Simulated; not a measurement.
ScGe2P4:
```xyz
7
Lattice="3.6862 0.0000 0.0000 -1.8431 3.1923 0.0000 0.0000 0.0000 46.0000" Properties=species:S:1:pos:R:3 pbc="T T F"
P      0.0000     2.1282    18.1156
Ge     1.8431     1.0641    19.1676
P      1.8431     1.0641    21.4761
Sc     0.0000     0.0000    23.0000
P      0.0000     2.1282    24.5239
Ge     0.0000     2.1282    26.8324
P      1.8431     1.0641    27.8844
```
The layer is periodic in x and y and isolated along z.

Relaxed with PBE.

### Question
All from DFT-PBE with PAW potentials, unless another level is named. Give the electronic character.

### Answer
metallic.

### Question
Next, the gap with spin–orbit coupling?

### Answer
none.

### Question
And the work function?

### Answer
5.58 eV.

Space group P-3m1 (MA2Z4 (octahedral core, outer Z over the far inner Z)-type). The layer was typed in or built on a layer type; whether it exists free-standing was not checked. The PBE relaxation kept the symmetry of its start; whether a distortion lowers the energy is not shown. The workflow began spin-polarised and lost its moments. The cell computed holds one Sc atom, so antiferromagnetic order between Sc atoms was not within reach. Spin–orbit coupling is left out wherever it is not named.

Potentials: the later of the program's two PAW sets.
